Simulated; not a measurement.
ScSi (Cmcm), relaxed with r²SCAN (plane waves, PAW): a = 3.9941 Å, b = 9.8930 Å, c = 3.6607 Å, α = β = γ = 90.00°.

| Item | Value |
|---|---|
| ΔH_f (eV/atom) | -0.89 |
| B₀ by P(V) fit (GPa) | 107 |
| highest Γ mode, no LO–TO term (cm⁻¹) | 394 |

### Question
The same phase is relaxed and computed with PBEsol in the same code. What are the cell and these values now?

### Answer
a = 3.9512 Å, b = 9.8210 Å, c = 3.6358 Å, α = 90.00°, β = 90.00°, γ = 90.00°.

* **ΔH_f (eV/atom)**: -0.91
* **B₀ by P(V) fit (GPa)**: 108
* **highest Γ mode, no LO–TO term (cm⁻¹)**: 399

Standing as an ambient phase not checked: ScSi, Cmcm (Sc on 4c, Si on 4c). All cells were relaxed under the symmetry of their starts (and spin orders); stability against distortions was not tested throughout. Rows with no word on spin ran without spin polarisation.

Potentials: the later of the program's two PAW sets.

The program is a plane-wave DFT code.

Formation energies count from the lowest solids of the elements computed at the same level, not from gases.
